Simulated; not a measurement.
The relaxed structure here is a generated cell of Co2Si: the first start was made by a random draw of sites in a space group, and the end was not matched to a known phase here, so it may be hypothetical.

One stationary structure of Co₂Si. Computed with PBE (plane waves to 420 eV, PAW, scalar-relativistic).

```
CELL_PARAMETERS angstrom
      3.87490     0.00000     0.00000
     -1.93745     3.35576     0.00000
      0.00000     0.00000     2.51759
ATOMIC_POSITIONS crystal
  Co 0.33333 0.66667 0.00000
  Co 0.66667 0.33333 0.00000
  Si 0.00000 0.00000 0.50000
```

Task: Find the space group and the Wyckoff positions (tolerance 0.01 Å).

Result: Space group P6/mmm (No. 191); a = 3.8749 Å, b = 3.8749 Å, c = 2.5176 Å, α = 90.00°, β = 90.00°, γ = 120.00°

| atom | site | symmetry | x | y | z |
|---|---|---|---|---|---|
| Co | 2c | -6m2 | 0.3333 | 0.6667 | 0.0000 |
| Si | 1b | 6/mmm | 0.0000 | 0.0000 | 0.5000 |

Task: Give the shortest distances between elements (the closest pairs, up to four, under 3.6 Å).

Result: Co–Co 2.24 Å; Si–Si 2.52 Å; Co–Si 2.57 Å.

- Volume per atom: 10.91 Å³
- Band gap: no gap (metallic)
- Density of states at the Fermi level: about 1.2 states/eV/atom (0.05 eV Fermi–Dirac broadening, 14×14×18 k-mesh)
- Magnetic moment: net 0.14 μB/atom, ferromagnetic

Spin state reached: ferromagnetic (net 0.14 μB/atom), from parallel starting moments; other spin orders were not run from this start.

The run could not lose the symmetry of its start: the end is stationary, and may be a saddle point rather than a minimum.
